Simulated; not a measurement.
# YbCuSi: reading a single point

```
CELL_PARAMETERS angstrom
2.03683 3.56406 0.00941
-2.05284 3.57330 0.00718
0.00387 0.01658 7.12403
ATOMIC_POSITIONS crystal
Yb 0.03247 0.96947 0.94563
Yb 0.05861 0.94924 0.49783
Cu 0.20591 0.38442 0.28631
Cu 0.75810 0.67329 0.72239
Si 0.44676 0.28959 0.76993
Si 0.65178 0.68767 0.28595
```

Method: PBE, collinear spin; PAW, plane waves to 420 eV, 5×5×3 (shifted by 0.5, 0, 0 steps) mesh, gaussian occupations (width 0.0119 eV), atoms fixed.

No atom carries over 0.3 μB, and the net moment is 0.24 μB a cell; the state need not be the lowest.

(1) What does the stress say?

(2) Which element gives electrons and which takes them?

(3) What is the formation energy?

(4) Is there a gap?

Origin: a strained cell with displaced atoms, so it need not be a known compound. Caveats: the k mesh is coarse if the cell is a metal; atoms or cell far from equilibrium; f levels without a U or exact exchange are poorly placed.

Results:

(1) The pressure is 17.8 GPa (compression positive), so with the atoms held at these fractions the cell would first expand; the forces are large, so a full relaxation may end otherwise. The principal stresses 11.4, 14.2, 27.9 GPa differ, so its shape would change too.

(2) Bader charges in e: Yb +1.25, Cu -0.95 to -0.58, Si -0.78 to -0.20. In the mean Yb gives up most and Cu takes most.

(3) 0.04 eV an atom against the elements' usual phases (free molecules for gases, crystals otherwise, with no correction for O₂ or N₂), too near zero to call. Relaxing would lower it.

(4) It is a metal, with about 10 states/eV a cell as the mean within 0.25 eV of the Fermi level, mostly Yb f (60 %), Si p (18 %) and Yb d (14 %).

Timing: the run behind this (6 atoms in its input) took 3.3 min on one thread (processor not recorded). The program was a development build.
